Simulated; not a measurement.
AgI (rock salt, Fm-3m) under volume change, DFT-PBEsol with PAW potentials, scaled uniformly.

| V (Å³/atom) | E − E(relaxed) (meV/atom) | P (GPa) | gap on the k-mesh (eV) |
|---|---|---|---|
| 24.392 | 39.0 | 5.73 | 0.10 |
| 25.196 | 16.2 | 3.44 | 0.20 |
| 26.000 | 3.8 | 1.56 | 0.29 |
| 26.804 | 0.0 | 0.00 | 0.38 |
| 27.608 | … | … | … |
| 28.413 | 12.4 | -2.33 | 0.54 |
| 29.217 | … | … | … |

What belongs in the gaps?


- 29.217, E − E(relaxed) (meV/atom): 26.3
- 29.217, P (GPa): -3.19
- 29.217, gap on the k-mesh (eV): 0.62
- 27.608, E − E(relaxed) (meV/atom): 3.3
- 27.608, P (GPa): -1.28
- 27.608, gap on the k-mesh (eV): 0.46

What does a third-order Birch–Murnaghan fit give for V₀, B₀ and B′?

V₀ = 26.81 Å³/atom, B₀ = 46.9 GPa, B′ = 5.4.

This is a known high-pressure phase of the composition, relaxed here at zero pressure and then scaled in volume, all without temperature. The PBEsol relaxation kept the symmetry of its start; whether a distortion lowers the energy is not shown. No spin polarisation was allowed. Spin–orbit coupling is left out wherever it is not named.

Potentials: the earlier of the program's two PAW sets. The files were generated under PBE; for other functionals the program regenerates the frozen cores, and for LDA and PBEsol the local potential too.
